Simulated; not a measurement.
**Polymorphs and borrowed structures of ZnSnN2**

ZnSnN2 was placed in 16 structures, borrowed from other compounds or built from prototypes, and relaxed with PBEsol and then r2SCAN+rVV10, symmetry kept. Energies are static, from a final single point; gaps are the least over its mesh and special points. The cells were built from prototypes, so some may not be known phases; spin polarisation is off.

```csv
start,ends in,volume (Å³/atom),"energy, r2SCAN+rVV10 (meV/atom)","gap, r2SCAN+rVV10 (eV)",shaken (PBEsol)
ordering on rocksalt (d),P4/nmm,11.25,297,metal,returns (8 atoms)
ordering on zincblende (e),P-4m2,13.53,201,metal,returns (8 atoms)
ordering on wurtzite (b),Pmn2_1,13.47,98,0.02,returns (8 atoms)
ordering on rocksalt (b),Pmmn,11.21,208,1.03,returns (8 atoms)
ordering on rocksalt (c),R-3m,11.09,218,1.23,falls 116 meV
ordering on zincblende (f),R3m,13.70,322,metal,returns (8 atoms)
ordering on zincblende (b),P-4m2,13.33,9,0.29,returns (8 atoms)
ordering on rocksalt (e),R-3m,11.65,310,metal,falls 165 meV
ordering on rocksalt (f),P4/mmm,11.00,310,metal,falls 5 meV
ordering on zincblende (d),R3m,13.47,120,metal,returns (8 atoms)
ordering on wurtzite (c),P3m1,13.47,120,metal,returns (8 atoms)
ordering on wurtzite (d),P-3m1,12.90,159,metal,returns (8 atoms)
ordering on zincblende,I-42d,13.37,7,0.37,returns (8 atoms)
ordering on wurtzite,Pmc2_1,13.33,0,0.46,returns (8 atoms)
ordering on zincblende (c),Pmn2_1,13.47,86,metal,returns (8 atoms)
ordering on rocksalt,I4_1/amd,11.16,207,0.51,returns (8 atoms)
```
Energies count from the lowest cell; the last column tells what a randomly displaced small cell does when relaxed without symmetry, which tests only the distortions that fit it.

The two lowest cells, from ordering on wurtzite and ordering on zincblende, differ by 7 meV an atom, too little for a functional to decide. Other structures, not tried here, could lie lower.

The falls are PBEsol's, in meV an atom on the shaken cell's own mesh; a cell that falls isn't a minimum, and its place in the table may change once it distorts.

The cells in order of energy (the first three):
- ordering on wurtzite: Pmc2_1, 13.33 Å³ an atom. Zn has 4 N at 2.03–2.05 Å; Sn has 4 N at 2.06–2.07 Å; N has 2 Zn at 2.03–2.04 Å and 2 Sn at 2.06 Å; N has 2 Zn at 2.05 Å and 2 Sn at 2.07 Å.
- ordering on zincblende: I-42d, 13.37 Å³ an atom. Zn has 4 N at 2.04 Å; N has 2 Zn at 2.04 Å and 2 Sn at 2.07 Å; Sn has 4 N at 2.07 Å.
- ordering on zincblende (b): P-4m2, 13.33 Å³ an atom. Zn is surrounded by 4 N at 2.04 Å; N is surrounded by 2 Zn at 2.04 Å and 2 Sn at 2.07 Å; Sn is surrounded by 4 N at 2.07 Å.

The lowest symmetric cell:
```
CELL_PARAMETERS angstrom
3.36640 0.00000 0.00000
0.00000 5.80274 0.00000
0.00000 0.00000 5.45802
ATOMIC_POSITIONS crystal
Zn 0.00000 0.33184 0.00154
Sn 0.50000 0.82718 0.00013
Sn 0.50000 0.17282 0.50013
Zn 0.00000 0.66816 0.50154
N 0.00000 0.33938 0.62745
N 0.50000 0.83392 0.62088
N 0.50000 0.16608 0.12088
N 0.00000 0.66062 0.12745
```

Spin-orbit coupling is left out.

Wall time of the runs with 4 to 8 atoms in the input: r2SCAN+rVV10 single point (16 runs), 12 to 63 s each; r2SCAN+rVV10 relaxation (16 runs), 25 s to 3.7 min each; PBEsol relaxation (32 runs), 16 s to 4.6 min each. They ran on 2 to 4 threads of various Arm Neoverse and Intel Xeon processors. Launch command of the longest: `dft run input.yaml --threads 2 --pin off --max-ram 2211MiB --backend cpu --events-out ev --progress --plain --runs-dir out`. This isn't a like-for-like benchmark. The hosts were shared with other jobs. The program was a development build.
